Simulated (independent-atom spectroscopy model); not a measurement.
Calculated for a thin film: kinematic factor at the mean atomic weight, Rutherford cross section in the laboratory frame with L'Ecuyer screening, area = atoms × cross section. Energy loss, isotope splitting and nuclear resonances are left out, resolution is ideal, and atoms about as light as the ion give no peak. Conditions: 2 MeV ⁴He ions, scattering angle 170°.

**Question.** Which composition gives this spectrum?

```tsv
energy (keV)	relative intensity
1799	33.4
1840	100.0
```

In this model the signal per atom, relative to the largest, is 0.668 for the peak at 1799, 1.00 for the peak at 1840.

A. Sm₂Os₃
B. Sm₃Os
C. Sm₂Os
D. SmOs₂

**Answer.** D. Assignments: 1799 Sm, 1840 Os. Intensity over signal per atom gives Sm 33.4/0.668 ≈ 50, Os 100.0/1.00 ≈ 100, in the ratio 1 : 2.
